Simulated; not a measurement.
MgCdS2, ordered on the zincblende lattice (R3m) with 4 atoms a cell, relaxed with r2SCAN: 10 runs in a plane-wave code, each a construction of maximally localised Wannier functions. Space group R3m (No. 160), trigonal; conventional cell a = 4.082 Å, c = 19.968 Å, 24.01 Å³ an atom. Mg has 4 S at 2.45–2.47 Å; Cd has 4 S at 2.53–2.54 Å; S has 3 Mg at 2.47 Å and 1 Cd at 2.54 Å; S has 1 Mg at 2.45 Å and 3 Cd at 2.53 Å. No spin polarisation. The prototype was imposed, so other structures may be more stable.

```
CELL_PARAMETERS angstrom
2.04093 1.17833 6.65616
-2.04093 1.17833 6.65616
0.00000 -2.35666 6.65616
ATOMIC_POSITIONS crystal
Mg 0.00095 0.00095 0.00095
Cd 0.49902 0.49902 0.49902
S 0.37162 0.37162 0.37162
S 0.87841 0.87841 0.87841
```

Windows count from the top of the filled bands; a dash means that no such window was set (without an outer window there is no disentanglement).

| functional | SCF mesh | trial orbitals | functions | mesh | window (eV) | frozen (eV) | Ω total (Å²) | Ω invariant (Å²) | largest spread (Å²) | least projectability | interpolation miss of the model's filled bands (eV, to the nearest computed level) |
| --- | --- | --- | --- | --- | --- | --- | --- | --- | --- | --- | --- |
| PBE | 6×6×6 | S s, S p | 8 | 6×6×6 | – | – | 13.84 | 12.82 | 1.91 | 0.81 | 0.037 |
| PBE | 6×6×6 | S s, S p | 8 | 4×4×4 | – | – | 13.14 | 12.07 | 1.78 | 0.81 | 0.118 |
| PBE | 6×6×6 | S p | 6 | 6×6×6 | – | – | 13.91 | 13.74 | 2.49 | 0.81 | 0.035 |
| PBE | 6×6×6 | Cd d, S p | 11 | 6×6×6 | – | – | 15.71 | 15.27 | 2.17 | 0.83 | 0.039 |
| PBE | 6×6×6 | Cd d | 5 | 6×6×6 | – | – | 4.98 | 4.94 | 1.21 | 0.85 | 0.003 |
| r2SCAN | 6×6×6 | S s, S p | 8 | 6×6×6 | – | – | 13.50 | 12.44 | 1.86 | 0.82 | 0.026 |
| r2SCAN | 6×6×6 | Cd d, S p | 11 | 6×6×6 | – | – | 15.32 | 14.92 | 2.11 | 0.84 | 0.028 |
| r2SCAN | 6×6×6 | Cd d | 5 | 6×6×6 | – | – | 4.91 | 4.87 | 1.20 | 0.85 | 0.003 |
| HSE06 | 6×6×6 | S s, S p | 8 | 6×6×6 | – | – | 13.21 | 12.17 | 1.80 | 0.83 | – |
| HSE06 | 6×6×6 | Cd d, S p | 11 | 6×6×6 | – | – | 15.22 | 14.82 | 2.08 | 0.84 | – |

For S s, S p with PBE the spread goes 13.14 Å² (4×4×4), 13.84 Å² (6×6×6): finite differences on a coarse mesh understate it.

The runs are scalar-relativistic, without spin-orbit coupling.

Cost: 10 timed runs behind this (inputs of 4 atoms) took 4.7 s to 7.7 min of wall time each (median 9.5 s), on 4 threads of Arm Neoverse V1. Launch command: `dft run input.yaml --threads 4 --pin off --max-ram 3686MiB --backend cpu --events-out ev --progress --plain --runs-dir out`. The hosts were shared, so the times are rough. The program was a development build.
